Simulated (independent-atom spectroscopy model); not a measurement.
Calculated core-loss signals from Born partial cross sections, each subshell integrated from its own tabulated edge; fine structure, white lines and giant resonances are missing. Listed are K, p, d and f edges from 35 to 3200 eV; where a pair is split by more than 0.35 of the window only the lower edge is given, and overlap of windows is ignored. Conditions: 300 keV beam, collection semi-angle 50 mrad, window 100 eV.

Q: Every element of the compound shows at least one peak. Which elements are present, and in what ratio?

| edge (eV) | relative intensity |
| --- | --- |
| 53 | 100.0 |
| 284 | 7.1 |
| 707 | 8.3 |

In this model the signal per atom, relative to the largest, is 1.00 for the peak at 53, 0.143 for the peak at 284.

A: Fe₂C. Assignments: 53 Fe M2,3, 284 C K, 707 Fe L2,3. Intensity over signal per atom gives Fe 100.0/1.00 ≈ 100, C 7.1/0.143 ≈ 50, in the ratio 2 : 1.
